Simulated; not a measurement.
BN (zinc blende, F-43m), the unnamed program at the PBEsol level (PAW). The conduction-band minimum lies at X, with 3 equivalent valleys. Second derivatives d²E/dk² of the lowest band at one valley (eV·Å²), along Cartesian directions:

```
direction  d²E/dk²
---------  -------
[100]        8.571
[010]        25.87
[001]        25.87
[110]        17.22
[101]        17.22
[011]        25.86
```

Task: Find the principal effective masses, the density-of-states mass and the conductivity mass.

Result: Off-diagonal terms follow from H_xy = H[110] − (H_xx + H_yy)/2, and m*/mₑ = 7.620 eV·Å² over each eigenvalue: 0.29, 0.29, 0.89. One valley's DOS mass (m₁m₂m₃)^(1/3) = 0.43, conductivity mass 3/(Σ 1/mᵢ) = 0.38 mₑ.

Task: What effective density of states Nc follows at 300 K for parabolic valleys?

Result: Nc = 2.509e19 × 3 × (0.43)^(3/2) ≈ 2.1e19 cm⁻³.

Symmetry was held in the PBEsol relaxation.

Potentials: the earlier of the program's two PAW sets. The files were generated under PBE; for other functionals the program regenerates the frozen cores, and for LDA and PBEsol the local potential too.

Edges and masses are those of Kohn–Sham bands, whose gap is no quasiparticle gap.
